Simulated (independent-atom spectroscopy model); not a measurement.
Electron backscattering and penetration of LaBr₂

Material: LaBr₂, density 4.906 g/cm³ (from a cell in the Crystallography Open Database). Simulated by single-scattering Monte Carlo in a thick homogeneous target (6000 tracks per energy, so values carry statistical noise): Dirac partial-wave elastic cross sections of free atoms and continuous slowing down by the Joy-Luo formula, without straggling or secondary electrons. Tracks are followed down to 3 % of the beam energy or 100 eV, whichever is larger.

Input settings:

```yaml
task: "sem"
elements: ["La", "Br"]
counts: [1, 2]
density: 4.906   # g/cm^3
beam_energy: [3, 7, 30]   # keV
tilt: 30   # deg
```

Beam tilt 30° from the normal.

| beam (keV) | backscatter coefficient | mean exit energy / beam energy | depth holding 99 % of tracks (nm) | median deposition depth (nm) | radius holding 90 % of exits (nm) |
| --- | --- | --- | --- | --- | --- |
| 3 | 0.41 | 0.72 | 110 | 29 | 53 |
| 7 | 0.42 | 0.73 | 360 | 100 | 200 |
| 30 | 0.43 | 0.75 | 3700 | 1100 | 2100 |

Run: 1.2 s of CPU time on 1 thread of Intel(R) Xeon(R) Processor @ 2.60GHz (shared host), peak memory 0.87 GiB.
